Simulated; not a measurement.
RbI (rock salt, Fm-3m), a = b = c = 7.488 Å, α = β = γ = 90.00°; the cell used has 2 atoms.

Relaxed with PBE. DFT-PBE with PAW potentials gives a gap of 3.78 eV.

### Question
What gap does HSE06 give on the same cell (PAW)?

### Answer
4.76 eV, 0.98 eV more. The hybrid was solved on a coarser mesh and at special points; its gap is the smallest among all of these.

```tsv
k	v1 PBE	c1 PBE	v1 HSE06	c1 HSE06
Γ	0.00	3.78	0.00	4.76
X	-0.22	4.89	___	___
L	-0.29	5.64	___	___
W	-0.44	6.20	___	___
K	-0.27	5.51	___	___
```

### Question
Top valence (v1) and lowest conduction level (c1) in eV from each method's valence maximum (which need not be a listed point): supply the withheld HSE06 values.

### Answer

- L, v1 HSE06: -0.31
- L, c1 HSE06: 6.59
- X, v1 HSE06: -0.24
- X, c1 HSE06: 5.84
- W, v1 HSE06: -0.47
- W, c1 HSE06: 7.20
- K, v1 HSE06: -0.29
- K, c1 HSE06: 6.49

Cost on shared cores: the PBE run (SCF on a 7×7×7 mesh, then bands and DOS) roughly 17 core-seconds, the HSE06 run (SCF on 5×5×5, then a few points) very roughly 120 core-seconds; the tasks are unlike.

The PBE relaxation kept the symmetry of its start; phonons on a q-mesh show no instability. Spin–orbit coupling is left out wherever it is not named.

Potentials: the later of the program's two PAW sets.
